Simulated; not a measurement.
WC:
Space group Fm-3m (No. 225); a = b = c = 4.323 Å, α = β = γ = 90.00°

```tsv
atom	site	symmetry	x	y	z
W	4a	m-3m	0.0000	0.0000	0.0000
C	4b	m-3m	0.5000	0.5000	0.5000
```
(The calculation used a cell of 2 atoms; values per cell refer to that cell.)

Relaxed with LDA.

Q: Decompose the optical modes at the zone centre into irreducible representations, and say which are infrared and Raman allowed.

A: Point group m-3m: Γ_opt = T1u. Infrared: T1u. Raman: none.

Q: Assign frequencies (DFPT, the unnamed program at the LDA level (PAW)).

A: T1u 425 cm⁻¹.

The workflow started from a Materials Project entry (that database holds measured and hypothetical structures alike); the Crystallography Open Database copy checked does not list it. It is not the phase usual at ambient conditions (space group No. 187). The cell was relaxed with LDA under the symmetry of its start; whether a distortion lowers the energy is not shown. No spin polarisation was allowed. Its formation energy is positive at this level, so the cell may be metastable or incomplete. As this level gives no gap, phonon frequencies hold no LO–TO term and depend on the k-mesh and smearing (Fermi–Dirac, 0.1 eV here). Scalar-relativistic: spin–orbit coupling is off unless named, which matters more the heavier the elements.

Potentials: the earlier of the program's two PAW sets. The files were generated under PBE; for other functionals the program regenerates the frozen cores, and for LDA and PBEsol the local potential too.
